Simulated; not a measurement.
A generated cell, not matched to a known phase here, of GaCu5N2: P4/mmm (No. 123), tP8; a = 5.314 Å, b = 5.314 Å, c = 4.046 Å, α = 90.00°, β = 90.00°, γ = 90.00°; N 1a (0.000, 0.000, 0.000); N 1c (0.500, 0.500, 0.000); Ga 1b (0.000, 0.000, 0.500); Cu 1d (0.500, 0.500, 0.500); Cu 4j (0.254, 0.254, 0.000). These are PBEsol (plane waves to 420 eV, PAW, scalar-relativistic) values and carry that method's errors. Element references, the lowest calculated here: Cu (Fm-3m), Ga (Cmce), N (Pa-3); gases are represented by their molecular solids.

**Question.** Give the formation energy of this P4/mmm form of GaCu5N2 from the elements at the level PBEsol.

**Answer.** 0.44 eV/atom.

A lower structure of this composition may exist.

Static energies, no anion corrections, no zero-point energy. Values are rounded to 0.01 eV/atom. Not shown to be the ambient phase of their composition (a lower form may be missing, and a cell relaxed within its start's symmetry can be a saddle point): GaCu5N2 (P4/mmm). The compounds carry no spin polarisation.
